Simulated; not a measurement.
# Ba₂CuBrO₂: input and output

The input, for the program (plane waves, PAW):

```yaml
crystal:
  lattice:
    - [2.12962025, -1.22953857, 19.51163947]
    - [-2.12962025, 1.22953857, 9.75581974]
    - [2.12962025, 3.6886157, 0.0]
  atoms:
    - { symbol: Ba, position: [0.2475, 0.7475, 0.5] }
    - { symbol: Ba, position: [0.7475, 0.7475, 0.0] }
    - { symbol: Ba, position: [0.2525, 0.2525, 0.0] }
    - { symbol: Ba, position: [0.7525, 0.2525, 0.5] }
    - { symbol: Cu, position: [0.0, 0.5, 0.5] }
    - { symbol: Cu, position: [0.5, 0.5, 0.0] }
    - { symbol: Br, position: [0.0, 0.0, 0.0] }
    - { symbol: Br, position: [0.5, 0.0, 0.5] }
    - { symbol: O, position: [0.439, 0.439, 0.0] }
    - { symbol: O, position: [0.939, 0.439, 0.5] }
    - { symbol: O, position: [0.061, 0.561, 0.5] }
    - { symbol: O, position: [0.561, 0.561, 0.0] }
  symmetry: { tolerance: 0.0003 }
kpoints:
  mp_grid: { grid: [3, 6, 5], shift: [0, 0, 0] }
  band_path:
    path:
      - [0.0, 0.0, 0.0]
      - [1.0, 0.5, 0.0]
      - [1.32274398, 0.17725602, 0.32274444]
      - [0.67725578, -0.17725579, 0.32274445]
      - [0.49999988, 1.2e-07, 0.50000035]
      - [0.0, 0.0, 0.0]
      - [0.33862783, -0.33862783, 0.33862831]
      - [0.99999988, 1.1e-07, 0.32274444]
      - [0.99999994, 6.0e-08, 1.8e-07]
      - [0.0, 0.0, 0.0]
    npoints: 6
magnetization:
  spin_polarized: false
scf:
  occupations: { method: fermi_dirac }
  lower_state_search: "off"
  max_iter: 200
hamiltonian:
  pseudopotentials: { kind: paw }
  xc: lda
basis:
  ecutwfc: 420
  fft_grid_basis: typed
output:
  forces: true
  stress: true
  eigenvalues: true
  bader: true
  populations: true
  elf: true
  write_potential: true
  volumetric_format: npy
  dos:
    e_range: [-12, 8]
    de: 0.05
    projected: { site_lists: { Ba: [Ba], Br: [Br], Cu: [Cu], O: [O] } }
checkpoint:
  read: saved_state
```

The saved state is an earlier solution for the same cell, perhaps on another mesh. 

Output (shortened):

```
Warning: crystal.lattice misses the space group found at crystal.symmetry.tolerance 3.0e-4 in a digit that the deck types, which is why this is a warning: making the lattice exact moves one of its numbers by a whole unit of that number's last typed decimal, or more. The operation that it misses by the most changes a squared length by the fraction 2.46e-6.
Pseudopotentials: kind: paw
Pseudopotential: Ba, paw, valence charge 10, recommended cutoff 420 eV (normal), Ba.paw
Pseudopotential: Cu, paw, valence charge 19, recommended cutoff 420 eV (normal), Cu.paw
Pseudopotential: Br, paw, valence charge 7, recommended cutoff 420 eV (normal), Br.paw
Pseudopotential: O, paw, valence charge 6, recommended cutoff 420 eV (normal), O.paw
Functional definition: SPW92
  exchange = slater_x
  correlation = pw_c
Crystal: 12 atoms, lattice volume = 306.542 Å³
Basis set: ecut = 420 eV, 5973 PW (Γ)
Bands: 70, of which v1, the nominal top of the filled ones, is band 58 counted from 1 (57 counted from 0)
Symmetry: 8 space group operations
Space group: R-3m (ITA 166), of the structure as read, at distance tolerance 2.0e-3 Å
k-points: 30 of 90
Initial density: read from a saved state, or passed on in memory by an earlier SCF of this step, an earlier step, the calling program or the single point that the run made first
Functional: x = slater, c = lda
SCF iter   1: F=—  Δρ=5.89e-4  dr2=3.82e-4
SCF iter   2: F=—  Δρ=3.39e-4  dr2=1.60e-4
SCF iter   3: F=—  Δρ=2.98e-4  dr2=1.75e-4
SCF iter   4: F=—  Δρ=8.35e-5  dr2=1.66e-5
SCF iter   5: F=—  Δρ=3.45e-5  dr2=2.13e-6
SCF iter   6: F=—  Δρ=7.45e-6  dr2=2.01e-7
SCF iter   7: F=-43853.3513 eV  Δρ=1.82e-6  dr2=1.17e-8
Free energy (F): -43853.3513 eV
Harris-Foulkes:  -43853.3513 eV  (|F-HF|=1.19e-8)
Internal energy: -43853.3512 eV  (E = F + TS)
E sigma→0 (E₀):  -43853.3512 eV
Entropy (-TS):    0.0000 eV (-0.002 meV/atom)
Fermi energy:    7.4930 eV
--- Per-component energies (eV) ---
  E_band       = -1342.4357
  E_kinetic    = 2240.9367
  E_local      = -18478.6527  (includes V_loc(G=0)·N_el)
  E_nonlocal   = 1375.0406
  E_hartree    = 8054.0967
  E_xc         = -1659.9624
  E_vxc        = -1359.3710  (∫ρ·V_xc dr)
  E_paw        = -28326.3458  (= ΣΔE_a)
  E_vpaw       = -1228.6059  (= ΣTr[D̂ρ^β])
  E_aug_tail   = 0.0103  (compensation charges beyond the density's cutoff)
  E_ewald      = -7061.3047
  E_core_change = 2.8301  (= ΣΔE_core)
  E_smearing   =  0.0000  (= −TS)
--- Forces (eV/Å), atoms counted from 1 ---
  atom   1  Ba     0.0000     0.0000     0.2218
  atom   2  Ba     0.0000     0.0000     0.2218
  atom   3  Ba     0.0000     0.0000    -0.2218
  atom   4  Ba     0.0000     0.0000    -0.2218
  atom   5  Cu     0.0000     0.0000     0.0000
  atom   6  Cu     0.0000     0.0000     0.0000
  atom   7  Br     0.0000     0.0000     0.0000
  atom   8  Br     0.0000     0.0000     0.0000
  atom   9  O     -0.0001     0.0000     0.1379
  atom  10  O     -0.0001     0.0000     0.1379
  atom  11  O      0.0001     0.0000    -0.1379
  atom  12  O      0.0001     0.0000    -0.1379
--- Stress (GPa, compression-positive) ---
       -2.3434       0.0004      -0.0002
        0.0004      -2.3429       0.0001
       -0.0002       0.0001      -3.3173
  P = ⅓ Tr σ = -2.6679 GPa (-26.679 kbar)
--- Löwdin populations: 12 sites ---
  site symbol       q [e]
     0     Ba      8.3144
     1     Ba      8.3144
     2     Ba      8.3144
     3     Ba      8.3144
     4     Cu     18.5170
     5     Cu     18.5170
     6     Br      7.6390
     7     Br      7.6390
     8      O      7.2193
     9      O      7.2193
    10      O      7.2193
    11      O      7.2193
  spilling = 0.0134 (of n_electrons = 116.0000)
```

Origin: a database entry at a rescaled volume.

The run behind this (12 atoms in its input) took 2.8 min (wall time) on one thread (processor not recorded). The program was a development build.
